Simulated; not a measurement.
K$_{3}$Cd: what symmetry allows forces and stress to be

```yaml
crystal:
  lattice:
    - [-0.09221, 4.39397, 4.39397]
    - [4.39397, -0.09221, 4.39397]
    - [4.39397, 4.39397, -0.09221]
  atoms:
    - { symbol: K, position: [0.25437, 0.25437, 0.25437] }
    - { symbol: K, position: [0.74985, 0.74985, 0.74985] }
    - { symbol: K, position: [0.50166, 0.50166, 0.50166] }
    - { symbol: Cd, position: [0.99412, 0.99412, 0.99412] }
```

These are results of DFT PBEsol, scalar-relativistic, plane waves, PAW, not measurements.

Cutoff 420 eV; k points 9×9×9 on the computed 4-atom cell (Γ-centred); Gaussian smearing, width 0.10 eV; no spin polarisation.

This distorted cell has space group R3m, with 6 operations.

Without a calculation: in which directions can each atom feel a force?

A force must be left unchanged by every operation that keeps its atom in place, so it lies in the space that those operations leave fixed. Atoms that the group maps onto each other feel forces of one size.
```json
{"atom": "K1", "site symmetry": "3m", "operations at the site": "6", "equivalent to atom": "1", "allowed force (Cartesian)": "along (0.58, 0.58, 0.58)"}
{"atom": "K2", "site symmetry": "3m", "operations at the site": "6", "equivalent to atom": "2", "allowed force (Cartesian)": "along (0.58, 0.58, 0.58)"}
{"atom": "K3", "site symmetry": "3m", "operations at the site": "6", "equivalent to atom": "3", "allowed force (Cartesian)": "along (0.58, 0.58, 0.58)"}
{"atom": "Cd4", "site symmetry": "3m", "operations at the site": "6", "equivalent to atom": "4", "allowed force (Cartesian)": "along (0.58, 0.58, 0.58)"}
```

That leaves 4 independent force components of 12, tied by 1 condition that the forces sum to zero, so 3 remain. A relaxation in this cell that keeps the symmetry moves the atoms in these directions alone.

And the stress tensor?

It must be invariant under the point group, which leaves 2 independent components: xx = yy, xx = zz, yy = zz, yz = xz, yz = xy, xz = xy.

Do the computed values obey this?

Yes. Forces (eV/Å):
```
K1  -0.070 -0.070 -0.070
K2   0.017  0.017  0.017
K3   0.007  0.007  0.007
Cd4  0.045  0.045  0.045
```

Stress (GPa, compression positive, xx yy zz yz xz xy): 0.64 0.64 0.64 0.18 0.18 0.18. The program imposes the same operations on density, forces and stress, so this confirms the analysis and is no independent test of the calculation.

The PBEsol single point behind this (4 atoms in its input) took 25 s of wall time on one thread (processor not recorded). The program was a development build.
